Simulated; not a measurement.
**Cr₃Ge₈Mo and its competing phases**

The calculation used DFT PBE, scalar-relativistic, plane waves, PAW. Settings: cutoff 420 eV, Γ-centred meshes spaced at most about 0.3 Å⁻¹, and about 0.25 Å⁻¹ or finer for metals (2π included), Gaussian smearing. No spin polarisation.

Formation energies are uncorrected and refer to the elements' standard structures at the same level.

Temperature and zero-point effects are left out.

The competitors are the elements and 8 reference phases of this chemical system (from databases or known types: Cr3Ge, Cr3Mo, Cr5Ge3, CrGe, CrMo, Ge2Mo, Ge3Mo5, GeMo3), relaxed at the same level; other known phases may be missing.

The candidate was reached from: Cr/Mo ordered on a cell of Ge2Mo.

```
CELL_PARAMETERS angstrom
2.30750 -4.06668 0.00000
2.30750 4.06668 0.00000
0.00000 0.00000 9.21751
ATOMIC_POSITIONS crystal
Cr 0.50000 0.50000 0.74849
Cr 0.00000 0.00000 0.50000
Cr 0.50000 0.50000 0.25151
Ge 0.33901 0.66099 0.00000
Ge 0.83953 0.16047 0.74579
Ge 0.34178 0.65822 0.50000
Ge 0.83953 0.16047 0.25421
Ge 0.66099 0.33901 0.00000
Ge 0.16047 0.83953 0.74579
Ge 0.65822 0.34178 0.50000
Ge 0.16047 0.83953 0.25421
Mo 0.00000 0.00000 0.00000
```

Question: Where does it stand against these competitors?

Answer: Not stable. Its formation energy is 0.023 eV/atom. The lowest competing mixture at this composition is this:

```
phase      space group             source  share of atoms  ΔE_f (eV/atom)
   Ge                -            element          0.4167         -0.0032
Cr3Ge  Pm-3n (No. 223)  Materials Project          0.3333          -0.110
Ge2Mo    Pnma (No. 62)                COD          0.2500          -0.162
```

The lowest database cell of Ge (-0.0032) lies slightly below the reference, hence the non-zero entry.

The mixture lies at -0.078 eV/atom, and the candidate lies 101 meV/atom above it. The candidate matches no cell in the subsets of the Crystallography Open Database and the Materials Project at hand. It is metastable at best. Whether it is a true minimum wasn't tested by phonons. It holds Ge–Ge bonds in all directions (shortest 2.57 Å).
